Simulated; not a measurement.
**Levels of theory on Ac2Te (antiCdI2 start)**

The compound was started in one structure type and brought to zero pressure at each level (plane-wave PAW code unnamed, Gaussian smearing of 0.05 eV, scalar-relativistic unless SOC, spin–orbit coupling, is named).

The structure was built from a prototype; whether the compound forms in it isn't claimed.

The cell at LDA (neighbours within 15 % of each site's shortest distance, so a longer bond may be listed from one end only): The structure is trigonal, space group P-3m1 (No. 164). Conventional cell: a = 4.246 Å, b = 4.246 Å, c = 7.640 Å, α = 90.00°, β = 90.00°, γ = 120.00°. Ac (site symmetry 3m) is surrounded by 3 Te at 3.30 Å. Te (site symmetry -3m) has 6 Ac at 3.30 Å as nearest neighbours.

```tsv
level	cutoff (eV)	k-mesh	final group	a (Å)	c (Å)	V (Å³/atom)	gap (eV)	B0 (GPa)	E_f (eV/atom)
LDA	600	8×8×4	P-3m1	4.246	7.640	39.76	metal	36	-0.82
PBEsol	600	8×8×4	P-3m1	4.288	7.699	40.86	metal	35	-0.83
```

Question: Predict the results of PBE (600 eV, 10×10×6 mesh).

Answer: final group P-3m1, a (Å) 4.360, c (Å) 7.819, V (Å³/atom) 42.91, gap (eV) metal, B0 (GPa) 30, E_f (eV/atom) -0.84.

Volumes against PBE: LDA −7.3 %, PBEsol −4.8 %. LDA < PBEsol < PBE is the usual order of volumes: a stronger gradient correction lowers the energy of inhomogeneous, expanded densities and so lengthens the bonds (here 2.6 % in length from LDA to PBE, a third of the change in volume). The functionals agree on the formation energy within the error of about 0.01 to 0.02 eV/atom.

The heavy elements are treated without spin–orbit coupling. The PAW datasets were made for PBE. E_f is the formation energy from the elements run alike, at 0 K, without zero-point energy or dispersion between the molecules, chains or layers of the solid elements; it is good to about 0.01 eV/atom as a calculation.

All runs used the PAW datasets of the set soft_2.

Wall times with 3 atoms in the input, where recorded: PBEsol fixed-volume relaxation (4 runs), 13 to 15 s each on 4 threads; PBEsol single point, 25 s on 4 threads; LDA fixed-volume relaxation (4 runs), 27 to 34 s each on 4 threads; LDA single point, 46 s on 4 threads; PBE fixed-volume relaxation (7 runs), 2 to 2.8 min each on 2 threads; PBE single point, 3.2 min on 2 threads. They ran on Arm Neoverse N1 or Arm Neoverse V1. Each time covers all that its run computed. The hosts were shared, so the times are rough. The program was a development build.
